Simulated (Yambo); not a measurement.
Yambo run on a free-standing CdCl$_{2}$ monolayer (symmetry P-3m1, slab cell 15.9 Å high). The wavefunctions are PBEsol (Quantum ESPRESSO, PseudoDojo norm-conserving, 102 Ry, scalar-relativistic) ones on a 6×6×1 mesh (17 occupied bands); a = 3.816 Å, b = 3.816 Å, c = 15.900 Å, α = 90.00°, β = 90.00°, γ = 120.00°.

Yambo input:

```
rim_cut
HF_and_locXC
RandQpts= 1000
RandGvec= 2 Ry
CUTGeo= "slab z"
EXXRLvcs= 102 Ry
VXCRLvcs= 408 Ry
% QPkrange
 1 | 1 | 17 | 18 |
%
```

k points by index: 1 = Γ.

Table of the .hf output:

```
#    K-point    Band    Eo [eV]    Ehf [eV]    Vxc [eV]    Vnlxc [eV]
#
    1    17    0.000000    -4.555016    -16.22393    -20.77894
    1    18    4.001031    8.143170    -11.70028    -7.558146
```
Exchange alone, without screening.

Spin-orbit coupling is not included.

Geometry relaxed with PBEsol.

This is a model layer cut from the bulk structure; whether it is stable on its own was not checked.
